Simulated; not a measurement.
# Does relaxation matter for the field gradients of InAs with sulfur replacing As?

Start: a supercell of InAs (zinc blende type, F-43m) built from an entry of the Crystallography Open Database (COD) (the entry's cell lengths or inner coordinates differ somewhat from later room-temperature determinations), with all atoms left at the host's positions.

Space group F-43m (No. 216); a = 18.1080 Å.

```csv
site,Wyckoff,site symmetry,x,y,z
In1,16e,.3m,0.4167,0.0833,0.4167
In3,24g,2.mm,0.7500,0.0833,0.7500
In5,48h,..m,0.7500,0.9167,0.5833
In14,4d,-43m,0.7500,0.7500,0.7500
In18,16e,.3m,0.0833,0.5833,0.9167
S,4a,-43m,0.5000,0.0000,0.5000
As29,48h,..m,0.6667,0.0000,0.6667
As32,16e,.3m,0.8333,0.8333,0.6667
As36,16e,.3m,0.1667,0.6667,0.8333
As42,24f,2.mm,0.0000,0.6667,0.0000
```

One atom of each set is listed; the run and its k-mesh use a cell of 54 atoms with edges of 12.80, 12.80, 12.80 Å.

Level of theory: DFT, PBE, plane waves and PAW, scalar-relativistic, 420 eV cutoff, Γ-centred 2×2×2 k-points, Fermi–Dirac smearing 0.01 eV, cell charge +1.

The largest force at the start is 0.25 eV/Å. Relaxing the ions at fixed cell moves them by 0.028 Å at most (atom 10, In) and 0.014 Å rms.

```tsv
site	moved (Å)	first shell before	first shell after	V_zz before (10²¹ V/m²)	η before
In1	0.028	1 S at 2.61 Å, 3 As at 2.61 Å	3 As at 2.61 Å, 1 S at 2.64 Å	13.53	0.00
In3	0.007	4 As at 2.61 Å	4 As at 2.61–2.63 Å	-1.14	0.48
In5	0.016	4 As at 2.61 Å	4 As at 2.61 Å	-0.50	0.92
In18	0.002	4 As at 2.61 Å	4 As at 2.61 Å	0.098	0.00
S	0.000	4 In at 2.61 Å	4 In at 2.64 Å	0.00	–
As29	0.017	4 In at 2.61 Å	4 In at 2.61–2.63 Å	3.14	0.15
As32	0.004	4 In at 2.61 Å	4 In at 2.61 Å	-0.49	0.00
As36	0.005	4 In at 2.61 Å	4 In at 2.61 Å	-0.60	0.00
As42	0.006	4 In at 2.61 Å	4 In at 2.61 Å	-0.23	0.47
```

(1) What are V_zz and η after the relaxation?

Answers

(1) 

```json
{"site": "In1", "V_zz after": "14.44", "η after": "0.00", "change of V_zz": "+0.91"}
{"site": "In3", "V_zz after": "-1.48", "η after": "0.68", "change of V_zz": "-0.34"}
{"site": "In5", "V_zz after": "0.89", "η after": "0.79", "change of V_zz": "–"}
{"site": "In18", "V_zz after": "0.082", "η after": "0.00", "change of V_zz": "-0.02"}
{"site": "S", "V_zz after": "0.00", "η after": "–", "change of V_zz": "0.00"}
{"site": "As29", "V_zz after": "2.83", "η after": "0.14", "change of V_zz": "-0.31"}
{"site": "As32", "V_zz after": "-0.19", "η after": "0.00", "change of V_zz": "+0.30"}
{"site": "As36", "V_zz after": "-0.39", "η after": "0.00", "change of V_zz": "+0.21"}
{"site": "As42", "V_zz after": "0.32", "η after": "0.59", "change of V_zz": "–"}
```

The largest change of V_zz along a kept axis is on In1, from 13.53 to 14.44. In per cent, |V_zz| changes by +7 on In, -10 on As (all sites that start above 2). Where |V_zz| stays above 0.1 and the axes keep their order, η moves most on In3, from 0.48 to 0.68. On In5, As42 the largest principal value lies along another axis in the second run, so the two V_zz can't be compared directly. Other sites without a gradient aren't listed.

The run isn't spin-polarised, and a state with spin may lie lower. The defect repeats with the cell of 54 atoms, so it feels its images: sites between two images don't show the values beside a lone defect, and zeros or small values of η there can come from the images' arrangement. A uniform background compensates the cell's charge. The defect cell has no gap above 0.1 eV on its mesh, so the values can hang on the smearing and the k-mesh. Without spin–orbit coupling (the program notes it for In) the gradients can shift by some per cent, and by up to a factor of two, as the program warns.
Before: The neighbours have not yet relaxed around the defect (largest force 0.25 eV/Å), so a real crystal will differ.
After: The relaxation keeps the site symmetry -43m of the start, so the impurity can't leave its site; a distortion that would localise the partly filled state isn't explored.

Of two timed runs behind this (inputs of 54 atoms), the shorter needed 1.7 min of wall time and the longer 4.1 min, on 4 threads of Arm Neoverse V1. Launch command: `dft run input.yaml --threads 4 --pin off --max-ram 8192MiB --backend cpu --events-out ev --progress --plain --runs-dir out`. The machines were shared, so the times are rough. The program was a development build.
